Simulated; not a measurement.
Values for one crystal, relaxed and computed with PBEsol (plane waves, PAW); other levels are named.

| Property | Result |
|---|---|
| Volume per atom | 33.55 Å³ |
| Band gap | 1.23 eV (direct) |
| Poisson's ratio | 0.41 |
| Gap with spin–orbit coupling | 1.00 eV |
| Electron effective mass | 0.15, 0.16, 0.16 mₑ (principal values) |
| Hole effective mass with spin–orbit coupling | 0.23, 0.23, 1.3 mₑ (principal values) |
| Electron effective mass with spin–orbit coupling | 0.14, 0.15, 0.15 mₑ (principal values) |

Q: Which compound is it?
A. CuI, P6_422 (Cu on 3c, I on 3d)
B. BeS, wurtzite
C. AgI, wurtzite
D. SnC, wurtzite

A: C, AgI, wurtzite

Space group P6_3mc (wurtzite). The PBEsol relaxation kept the symmetry of its start. The run is not spin-polarised. Spin–orbit coupling is left out wherever it is not named.

Potentials: the earlier of the program's two PAW sets. The files were generated under PBE; for other functionals the program regenerates the frozen cores, and for LDA and PBEsol the local potential too.
